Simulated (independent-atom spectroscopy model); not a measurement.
Calculated for a thin film: kinematic factor at the mean atomic weight, Rutherford cross section in the laboratory frame with L'Ecuyer screening, area = atoms × cross section. Energy loss, isotope splitting and nuclear resonances are left out, resolution is ideal, and atoms about as light as the ion give no peak. Conditions: 2 MeV ⁷Li ions, scattering angle 165°.

Problem. Every element of the compound shows at least one peak. Which elements are present, and in what ratio?

```
energy (keV)  relative intensity
         314                13.1
         980                29.9
        1409               100.0
```

In this model the signal per atom, relative to the largest, is 0.0374 for the peak at 314, 0.299 for the peak at 980, 1.00 for the peak at 1409.

Solution. K₂Se₂O₇. Assignments: 314 O, 980 K, 1409 Se. Intensity over signal per atom gives O 13.1/0.0374 ≈ 350, K 29.9/0.299 ≈ 100, Se 100.0/1.00 ≈ 100, in the ratio 7 : 2 : 2.
